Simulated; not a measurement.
# Formation energy of ThTl (CrB-type structure)

Computed with an electronic-structure code (plane waves, PAW, 420 eV cutoff): PBEsol, scalar-relativistic, no spin polarisation, 8×8×8 k-mesh, Gaussian smearing of 0.05 eV. The datasets are the program's generated set soft_2.

The start was a prototype's sites filled with these elements. The Crystallography Open Database lists the compound in space group Pbcm, so this is a trial structure.

It takes space group Cmcm (No. 63, orthorhombic). Conventional cell: a = 4.594 Å, b = 11.736 Å, c = 4.416 Å, α = 90.00°, β = 90.00°, γ = 90.00°. Th (site symmetry m2m) is surrounded by 7 Tl at 3.21 to 3.51 Å. Tl (site symmetry m2m) has 2 Tl at 3.01 Å and 5 Th at 3.21 to 3.25 Å as nearest neighbours. (Shells end 15 % past the nearest neighbour.)

The elements were computed in their standard states with the same datasets, cutoff and functional (metals past bismuth relaxed, though not below 94.5 % of their measured volumes, the rest of the way estimated from pressure and bulk modulus). Absolute energies hang on the potentials; compare differences alone.

Energy of the relaxed cell (4 atoms, smearing extrapolated to zero): -48704.130 eV. Elements, in eV/atom: Th -13056.138, Tl -11295.673.

Q: What is the formation energy?

A: [-48704.130 − (2 × -13056.138 + 2 × -11295.673)] / 4 = -0.13 eV/atom, or -12 kJ per mole of atoms.

The value is for 0 K, without zero-point energy. A negative value shows stability against the elements alone, not against other compounds or structures.

Scalar-relativistic only: spin–orbit splittings of the heavy atoms' levels are missing.

Wall time of the runs with 4 atoms in the input, where recorded: PBEsol single point, 24 s; PBEsol fixed-volume relaxation (4 runs), 22 to 27 s each. They ran on 4 threads (processor not recorded). This isn't a like-for-like benchmark. The program was a development build.
